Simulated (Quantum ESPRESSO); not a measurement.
# Ti4FO6N: one run as intended and one with a planted mistake

A calculation, not a measurement. The program is pw.x of Quantum ESPRESSO 7.5 (plane-wave density functional theory). The cell is made up: 12 atoms on a fluorite lattice, with randomly drawn elements, strain and displacements, not relaxed. PseudoDojo standard norm-conserving files (v0.5 for PBE, v0.4.1 for LDA and PBEsol) set the functional; there is no spin polarisation, spin-orbit coupling or dispersion term, and the masses in the input are unused placeholders.

Intended input:

```
&control calculation='scf', pseudo_dir='./dojo.nc.sr.pbe.v0_5.standard.upf', outdir='./o', disk_io='low', tprnfor=.true., tstress=.true. /
&system ibrav=0, nat=12, ntyp=4, nbnd=54, ecutwfc=84.00895049, nosym=.true., tot_charge=0,
 occupations='smearing', smearing='fd', degauss=0.0018374661
/
&electrons conv_thr=7.350e-09, electron_maxstep=60, /
ATOMIC_SPECIES
F 1.0 F.upf
N 1.0 N.upf
O 1.0 O.upf
Ti 1.0 Ti.upf
CELL_PARAMETERS angstrom
4.8447 -0.027 -0.0353
-0.027 4.7148 -0.0206
-0.0353 -0.0206 4.7586
ATOMIC_POSITIONS angstrom
Ti 0.0569 0.0535 0.0711
Ti -0.1563 2.4212 2.3718
Ti 2.4318 -0.0396 2.5009
Ti 2.4672 2.3367 -0.0097
F 1.1011 1.1029 1.2045
O 1.1261 1.2239 3.6474
O 1.1847 3.4979 1.1454
O 1.0535 3.4144 3.4409
O 3.4973 1.208 1.155
O 3.5138 1.0822 3.4887
N 3.4682 3.5017 0.9657
O 3.662 3.4346 3.3995
K_POINTS automatic
5 5 5 1 1 1
```

The log is shortened where brackets say so; the opening notice, blank lines, dates and the lines on written files are dropped, and the path of the files is cut. It prints rydbergs, bohrs and kilobars, and counts compression as positive stress. Where no state is partly filled, the Fermi energy that it prints is only some level between the filled and the empty states on the mesh, and need not lie in the true gap.

Log of the intended run:

```
     Program PWSCF v.7.5
     Parallel version (MPI & OpenMP), running on       4 processor cores
     Number of MPI processes:                 4
     Threads/MPI process:                     1
     [start-up lines left out]
     bravais-lattice index     =            0
     lattice parameter (alat)  =       9.1555  a.u.
     unit-cell volume          =     733.4327 (a.u.)^3
     number of atoms/cell      =           12
     number of atomic types    =            4
     number of electrons       =        96.00
     number of Kohn-Sham states=           54
     kinetic-energy cutoff     =      84.0090  Ry
     charge density cutoff     =     336.0358  Ry
     scf convergence threshold =      7.3E-09
     mixing beta               =       0.7000
     number of iterations used =            8  plain     mixing
     Exchange-correlation= PBE
                           (   1   4   3   4   0   0   0)
     [axes and pseudopotential details left out]
   Cartesian axes
     site n.     atom                  positions (alat units)
         1        Ti     tau(   1) = (   0.0117443   0.0110425   0.0146752  )
         2        Ti     tau(   2) = (  -0.0322607   0.4997416   0.4895453  )
         3        Ti     tau(   3) = (   0.5019295  -0.0081735   0.5161919  )
         4        Ti     tau(   4) = (   0.5092361   0.4823006  -0.0020021  )
         5        F      tau(   5) = (   0.2272697   0.2276413   0.2486117  )
         6        O      tau(   6) = (   0.2324298   0.2526160   0.7528323  )
         7        O      tau(   7) = (   0.2445250   0.7219751   0.2364134  )
         8        O      tau(   8) = (   0.2174450   0.7047405   0.7102102  )
         9        O      tau(   9) = (   0.7218513   0.2493342   0.2383948  )
        10        O      tau(  10) = (   0.7252569   0.2233687   0.7200762  )
        11        N      tau(  11) = (   0.7158450   0.7227594   0.1993228  )
        12        O      tau(  12) = (   0.7558458   0.7089098   0.7016651  )
     number of k points=    63  Fermi-Dirac smearing, width (Ry)=  0.0018
                       cart. coord. in units 2pi/alat
        k(    1) = (   0.1013332   0.1037899   0.1030147), wk =   0.0320000
        k(    2) = (   0.1028220   0.1046882   0.3066569), wk =   0.0320000
     [further k points left out]
     Dense  grid:    76271 G-vectors     FFT dimensions: (  54,  54,  54)
     Estimated max dynamical RAM per process >     245.98 MB
     Estimated total dynamical RAM >     928.05 MB
     Initial potential from superposition of free atoms
     starting charge      95.9936, renormalised to      96.0000
     Starting wfcs are   72 randomized atomic wfcs
     total cpu time spent up to now is        5.6 secs
     per-process dynamical memory:   197.2 Mb
     Self-consistent Calculation
     iteration #  1     ecut=    84.01 Ry     beta= 0.70
     Davidson diagonalization with overlap
     ethr =  1.00E-02,  avg # of iterations =  2.0
     total cpu time spent up to now is       15.1 secs
     total energy              =    -740.92625648 Ry
     estimated scf accuracy    <       6.15607897 Ry
     iteration #  2     ecut=    84.01 Ry     beta= 0.70
     Davidson diagonalization with overlap
     ethr =  6.41E-03,  avg # of iterations =  7.6
     total cpu time spent up to now is       35.8 secs
     total energy              =    -733.90211388 Ry
     estimated scf accuracy    <      75.43736409 Ry
     [iterations 3 to 19 left out]
     iteration # 20     ecut=    84.01 Ry     beta= 0.70
     Davidson diagonalization with overlap
     ethr =  2.11E-10,  avg # of iterations =  4.7
     total cpu time spent up to now is      296.5 secs
     total energy              =    -744.32716777 Ry
     estimated scf accuracy    <       0.00000003 Ry
     iteration # 21     ecut=    84.01 Ry     beta= 0.70
     Davidson diagonalization with overlap
     ethr =  3.31E-11,  avg # of iterations =  5.7
     total cpu time spent up to now is      310.3 secs
     End of self-consistent calculation
     [lines on levels left out]
     the Fermi energy is    13.5683 ev
!    total energy              =    -744.32716778 Ry
     estimated scf accuracy    <          5.1E-09 Ry
     smearing contrib. (-TS)   =      -0.00000000 Ry
     internal energy E=F+TS    =    -744.32716778 Ry
     The total energy is F=E-TS. E is the sum of the following terms:
     one-electron contribution =    -178.74443157 Ry
     hartree contribution      =     146.77719548 Ry
     xc contribution           =    -137.75818721 Ry
     ewald contribution        =    -574.60174449 Ry
     convergence has been achieved in  21 iterations
     Forces acting on atoms (cartesian axes, Ry/au):
     atom    1 type  4   force =    -0.07605582   -0.12818093   -0.05816427
     atom    2 type  4   force =    -0.02153844    0.03387175   -0.04749681
     atom    3 type  4   force =     0.00894487   -0.08963411   -0.02752286
     atom    4 type  4   force =     0.02144459    0.05187384   -0.03100636
     atom    5 type  1   force =     0.02735813    0.03746236    0.05410789
     atom    6 type  3   force =    -0.03208042   -0.08929852   -0.02943729
     atom    7 type  3   force =    -0.06407085    0.00188327   -0.02753924
     atom    8 type  3   force =     0.08931328    0.10853236    0.04557853
     atom    9 type  3   force =     0.02563203   -0.05906731    0.00076171
     atom   10 type  3   force =     0.03249305    0.00916193    0.03686069
     atom   11 type  2   force =     0.08014747    0.08497073    0.05553652
     atom   12 type  3   force =    -0.09158789    0.03842463    0.02832148
     Total force =     0.343713     Total SCF correction =     0.000195
     Computing stress (Cartesian axis) and pressure
          total   stress  (Ry/bohr**3)                   (kbar)     P=      203.86
   0.00093937   0.00023347   0.00039970          138.19       34.35       58.80
   0.00023347   0.00178444   0.00046813           34.35      262.50       68.86
   0.00039970   0.00046813   0.00143361           58.80       68.86      210.89
     init_run     :      5.22s CPU      5.49s WALL (       1 calls)
     electrons    :    303.76s CPU    304.67s WALL (       1 calls)
     forces       :      1.93s CPU      1.94s WALL (       1 calls)
     stress       :      7.01s CPU      7.02s WALL (       1 calls)
     [timing details left out]
     PWSCF        :   5m18.11s CPU   5m19.36s WALL
     JOB DONE.
```

A second run has one planted mistake: the smearing is too wide. The input lines that differ, file-writing options aside:

```
- &system ibrav=0, nat=12, ntyp=4, nbnd=54, ecutwfc=84.00895049, nosym=.true., tot_charge=0,
+ &system ibrav=0, nat=12, ntyp=4, nbnd=72, ecutwfc=84.00895049, nosym=.true., tot_charge=0,
-  occupations='smearing', smearing='fd', degauss=0.0018374661
+  occupations='smearing', smearing='fd', degauss=0.0286644713
```

Its log:

```
     Program PWSCF v.7.5
     Parallel version (MPI & OpenMP), running on       4 processor cores
     Number of MPI processes:                 4
     Threads/MPI process:                     1
     [start-up lines left out]
     bravais-lattice index     =            0
     lattice parameter (alat)  =       9.1555  a.u.
     unit-cell volume          =     733.4327 (a.u.)^3
     number of atoms/cell      =           12
     number of atomic types    =            4
     number of electrons       =        96.00
     number of Kohn-Sham states=           72
     kinetic-energy cutoff     =      84.0090  Ry
     charge density cutoff     =     336.0358  Ry
     scf convergence threshold =      7.3E-09
     mixing beta               =       0.7000
     number of iterations used =            8  plain     mixing
     Exchange-correlation= PBE
                           (   1   4   3   4   0   0   0)
     [axes and pseudopotential details left out]
   Cartesian axes
     site n.     atom                  positions (alat units)
         1        Ti     tau(   1) = (   0.0117443   0.0110425   0.0146752  )
         2        Ti     tau(   2) = (  -0.0322607   0.4997416   0.4895453  )
         3        Ti     tau(   3) = (   0.5019295  -0.0081735   0.5161919  )
         4        Ti     tau(   4) = (   0.5092361   0.4823006  -0.0020021  )
         5        F      tau(   5) = (   0.2272697   0.2276413   0.2486117  )
         6        O      tau(   6) = (   0.2324298   0.2526160   0.7528323  )
         7        O      tau(   7) = (   0.2445250   0.7219751   0.2364134  )
         8        O      tau(   8) = (   0.2174450   0.7047405   0.7102102  )
         9        O      tau(   9) = (   0.7218513   0.2493342   0.2383948  )
        10        O      tau(  10) = (   0.7252569   0.2233687   0.7200762  )
        11        N      tau(  11) = (   0.7158450   0.7227594   0.1993228  )
        12        O      tau(  12) = (   0.7558458   0.7089098   0.7016651  )
     number of k points=    63  Fermi-Dirac smearing, width (Ry)=  0.0287
                       cart. coord. in units 2pi/alat
        k(    1) = (   0.1013332   0.1037899   0.1030147), wk =   0.0320000
        k(    2) = (   0.1028220   0.1046882   0.3066569), wk =   0.0320000
     [further k points left out]
     Dense  grid:    76271 G-vectors     FFT dimensions: (  54,  54,  54)
     Estimated max dynamical RAM per process >     301.45 MB
     Estimated total dynamical RAM >       1.12 GB
     Initial potential from superposition of free atoms
     starting charge      95.9936, renormalised to      96.0000
     Starting wfcs are   72 randomized atomic wfcs
     total cpu time spent up to now is        6.3 secs
     per-process dynamical memory:   242.9 Mb
     Self-consistent Calculation
     iteration #  1     ecut=    84.01 Ry     beta= 0.70
     Davidson diagonalization with overlap
     ethr =  1.00E-02,  avg # of iterations =  7.0
     total cpu time spent up to now is       24.2 secs
     total energy              =    -740.92194268 Ry
     estimated scf accuracy    <       6.16594253 Ry
     iteration #  2     ecut=    84.01 Ry     beta= 0.70
     Davidson diagonalization with overlap
     ethr =  6.42E-03,  avg # of iterations =  2.0
     total cpu time spent up to now is       40.7 secs
     total energy              =    -732.24658503 Ry
     estimated scf accuracy    <      88.86724471 Ry
     [iterations 3 to 19 left out]
     iteration # 20     ecut=    84.01 Ry     beta= 0.70
     Davidson diagonalization with overlap
     ethr =  4.18E-11,  avg # of iterations =  1.9
     total cpu time spent up to now is      270.8 secs
     total energy              =    -744.35502886 Ry
     estimated scf accuracy    <       0.00000001 Ry
     iteration # 21     ecut=    84.01 Ry     beta= 0.70
     Davidson diagonalization with overlap
     ethr =  1.09E-11,  avg # of iterations =  1.0
     total cpu time spent up to now is      282.9 secs
     End of self-consistent calculation
     [lines on levels left out]
     the Fermi energy is    13.2511 ev
!    total energy              =    -744.35502886 Ry
     estimated scf accuracy    <          1.1E-09 Ry
     smearing contrib. (-TS)   =      -0.09191003 Ry
     internal energy E=F+TS    =    -744.26311883 Ry
     The total energy is F=E-TS. E is the sum of the following terms:
     one-electron contribution =    -178.84857185 Ry
     hartree contribution      =     146.95975777 Ry
     xc contribution           =    -137.77256027 Ry
     ewald contribution        =    -574.60174449 Ry
     convergence has been achieved in  21 iterations
     Forces acting on atoms (cartesian axes, Ry/au):
     atom    1 type  4   force =    -0.07148858   -0.11508807   -0.06987390
     atom    2 type  4   force =    -0.01088093    0.01890145   -0.03419967
     atom    3 type  4   force =    -0.00234074   -0.07849639   -0.01927292
     atom    4 type  4   force =     0.00700435    0.03646121   -0.04579843
     atom    5 type  1   force =     0.02959813    0.03903594    0.05588151
     atom    6 type  3   force =    -0.02855783   -0.08272173   -0.03139635
     atom    7 type  3   force =    -0.05697446   -0.00286692   -0.02865389
     atom    8 type  3   force =     0.08877747    0.10523807    0.04720015
     atom    9 type  3   force =     0.02375869   -0.05522133   -0.00312313
     atom   10 type  3   force =     0.03586976    0.01277194    0.03927788
     atom   11 type  2   force =     0.07787656    0.08420240    0.05907596
     atom   12 type  3   force =    -0.09264242    0.03778342    0.03088279
     Total force =     0.329468     Total SCF correction =     0.000111
     Computing stress (Cartesian axis) and pressure
          total   stress  (Ry/bohr**3)                   (kbar)     P=      218.11
   0.00105675   0.00027342   0.00040881          155.45       40.22       60.14
   0.00027342   0.00181475   0.00047849           40.22      266.96       70.39
   0.00040881   0.00047849   0.00157660           60.14       70.39      231.93
     init_run     :      5.44s CPU      5.72s WALL (       1 calls)
     electrons    :    269.57s CPU    276.57s WALL (       1 calls)
     forces       :      2.78s CPU      2.79s WALL (       1 calls)
     stress       :      9.06s CPU      9.06s WALL (       1 calls)
     [timing details left out]
     PWSCF        :   4m47.53s CPU   4m54.88s WALL
     JOB DONE.
```

```
                                            intended run  run with the mistake
                          free energy (eV)    -10127.087            -10127.466
                    smearing term -TS (eV)        0.0000               -1.2505
                            pressure (GPa)         20.39                 21.81
            largest force component (eV/Å)         3.296                 2.959
largest change of a force component (eV/Å)                               0.396
                                iterations            21                    21
```

For scale, a rerun of the intended cell at 1437 eV and a 7 x 7 x 7 mesh moved values by no more than 0.003 eV in energy, 0.05 GPa in stress and 0.004 eV/Å in force. The number of bands, nbnd, was set by rule from the electron count and the smearing, so it follows the mistake.